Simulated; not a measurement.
CdS (wurtzite, space group No. 186) at seven volumes, plane-wave PAW r²SCAN, shape and atoms relaxed at each. One row is withheld.

| V (Å³/atom) | P (GPa) | gap on the k-mesh (eV) |
|---|---|---|
| 23.128 | 7.02 | 1.85 |
| 23.891 | 4.28 | 1.78 |
| 24.653 | 1.96 | 1.70 |
| 25.416 | 0.00 | 1.63 |
| 26.178 | -1.67 | 1.55 |
| 26.941 | -3.09 | 1.48 |
| 27.703 | ? | ? |

Fit the shown pressures and predict the withheld one.

Third-order Birch–Murnaghan: P = (3/2)B₀(x^(7/2) − x^(5/2))[1 + (3/4)(B′ − 4)(x − 1)] with x = (V₀/V)^(2/3). Least squares on the six rows gives V₀ = 25.415 Å³/atom, B₀ = 60.30 GPa, B′ = 4.46. At V = 27.703, x = 0.9442 and P = -4.29 GPa. The run itself gave -4.29 GPa.

Do the same for the gap.

A parabola in y = ln(V/V₀) gives E_g = 1.63 + (-2.5)y + (-1)y² eV; at y = 0.0862 that is 1.40 eV. The run gave 1.41 eV.

Space group P6_3mc (wurtzite). The cell was relaxed with r²SCAN under the symmetry of its start. Scalar-relativistic: spin–orbit coupling is off unless named, which matters more the heavier the elements.

Potentials: the earlier of the program's two PAW sets. The files were generated under PBE; for other functionals the program regenerates the frozen cores, and for LDA and PBEsol the local potential too.
